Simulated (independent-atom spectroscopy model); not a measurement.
**Angle-resolved photoemission from 2 nm GaN on SiO₂**

Simulated: angle-resolved photoelectron peak ratio of a uniform film on a substrate, with effective attenuation lengths from TPP-2M inelastic mean free paths (nominal band gaps) corrected for elastic scattering by the single-scattering albedo, Dirac-Hartree-Slater cross sections, magic-angle geometry in the dipole approximation. Angles are from the surface normal. Film GaN (5.86 g/cm³) on SiO₂ (2.2 g/cm³), photon energy 1486.7 eV, peaks Ga 2p3/2 (film) and O 1s (substrate).

Attenuation lengths: 0.724 nm for the film peak in the film, 1.53 nm for the substrate peak in the film and 2.59 nm in the substrate.

The ratio is R = R∞·[1 − exp(−d/(L_f cos θ))]/exp(−d/(L_s cos θ)), with L_f and L_s the first two lengths and R∞ = 1.951 the ratio of the bulk signals, which holds the third.

```
emission angle (°)  film/substrate ratio
                 0                  6.73
                10                  6.89
                20                  7.40
                30                  8.43
                40                  10.4
                45                  12.1
                50                  14.6
                55                  18.8
```
